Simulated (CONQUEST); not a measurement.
A self-consistent single point of InP (F-43m, 8 atoms in the cell; from Materials Project mp-20351, changed as shown).

```yaml
crystal:
  lattice:
    - [5.92647, 0.00000, 0.00000]
    - [0.00000, 5.92647, 0.00000]
    - [0.00000, 0.00000, 5.92647]
  atoms:
    - { symbol: In, position: [0.00000, 0.00000, 0.00000] }
    - { symbol: In, position: [0.00000, 0.50000, 0.50000] }
    - { symbol: In, position: [0.50000, 0.00000, 0.50000] }
    - { symbol: In, position: [0.50000, 0.50000, 0.00000] }
    - { symbol: P, position: [0.25000, 0.25000, 0.75000] }
    - { symbol: P, position: [0.25000, 0.75000, 0.25000] }
    - { symbol: P, position: [0.75000, 0.25000, 0.25000] }
    - { symbol: P, position: [0.75000, 0.75000, 0.75000] }
```

Level of theory: PBE, numerical atomic orbitals double-zeta with polarisation (the shipped basis), PseudoDojo norm-conserving potentials made for PBE (CONQUEST).

CONQUEST settings:

| key | value |
|---|---|
| basis | DZP |
| Diag.MPMeshX, Y, Z | 6 6 6 |
| potentials | PseudoDojo norm-conserving PBE |
| Grid.GridCutoff | 140 Ha |
| DM.SolutionMethod | diagon |
| Diag.kT | 0.000735 Ha |
| Diag.GammaCentred | true |
| minE.SCTolerance | 1.0e-06 |
| SC.MaxIters | 100 |
| SC.LinearMixingFactor | 0.5 |
| AtomMove.TypeOfRun | static |

Results:

```
Quantity                                                 Result
------------------------------------------------  -------------
Number of valence electrons                                  72
Number of bands                                             124
Number of k-points after the program's reduction            154
Size of the basis                                           124
Number of SCF iterations                                      6
FFT grid                                           60 × 60 × 60
Free energy E − TS                                -7986.9315 eV
Top of the valence band (on the code's own zero)       -5.09 eV
Gap on the k-point mesh                                 0.55 eV
Pressure                                               1.40 GPa
```

The gap is read on the k-point mesh of the run and can differ from the gap over the whole zone at this level.

For comparison: a first run was changed to give this one (lattice scaled by 0.98), and from it to this one the free energy drops by 4.5 meV/atom, the pressure goes from -2.09 to 1.40 GPa and the gap on the mesh goes from 0.197 to 0.550 eV.

The program uses no crystal symmetry, so grid and mesh can part values that symmetry would make equal. The atom-centred basis is finite, which shifts total energies, pressures and gaps against plane waves. The structure comes from a collection of computed structures, made at another level of theory; the collection holds predicted forms beside known ones. Its lattice was then scaled.

Cost on one core: about 2.9 core-minutes (a rough figure).
